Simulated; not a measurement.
Ru3W (Cu3Au type), relaxed and computed with several functionals (plane waves, PAW).

| functional | a (Å) | ΔH_f (eV/atom) | B₀ by P(V) fit (GPa) |
|---|---|---|---|
| PBE | ? | ? | ? |
| PBEsol | 3.817 | -0.03 | 339 |
| r²SCAN | 3.834 | -0.02 | 332 |

Q: Complete the blanks.

A: 
- PBE, a (Å): 3.857
- PBE, ΔH_f (eV/atom): -0.03
- PBE, B₀ by P(V) fit (GPa): 309

Constructed cells (a structure type filled with these elements, in neither database checked): Ru3W, Cu3Au type. All cells were relaxed under the symmetry of their starts (and spin orders); stability against distortions was not tested throughout. Named crystals with no word on spin ran without spin polarisation. Scalar-relativistic: spin–orbit coupling is off unless named, which matters more the heavier the elements.

Potentials: the earlier of the program's two PAW sets. The files were generated under PBE; for other functionals the program regenerates the frozen cores, and for LDA and PBEsol the local potential too.

The program is a plane-wave DFT code.

Formation energies count from the lowest solids of the elements computed at the same level, not from gases.
